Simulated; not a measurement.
AlPd (CsCl type, Pm-3m) under volume change, r²SCAN (plane waves, PAW), scaled uniformly.

```
V (Å³/atom)  E − E(relaxed) (meV/atom)  P (GPa)
-----------  -------------------------  -------
12.923                             ___      ___
13.349                            30.4    12.13
13.775                             7.2     5.55
14.201                             0.0     0.00
14.627                             6.4    -4.69
15.053                            24.3    -8.66
15.479                             ___      ___
```

Problem. Some entries are withheld; supply them.

Solution. 
- 15.479, E − E(relaxed) (meV/atom): 51.9
- 15.479, P (GPa): -12.00
- 12.923, E − E(relaxed) (meV/atom): 72.8
- 12.923, P (GPa): 19.94

Problem. What does a third-order Birch–Murnaghan fit give for V₀, B₀ and B′?

Solution. V₀ = 14.20 Å³/atom, B₀ = 170 GPa, B′ = 4.6.

The start of the workflow was typed in or built on a structure type; the Crystallography Open Database copy checked does not list it. Its standing as an ambient phase is unchecked. Symmetry was held in the r²SCAN relaxation; whether a distortion lowers the energy is not shown. The run is not spin-polarised.

Potentials: the later of the program's two PAW sets.
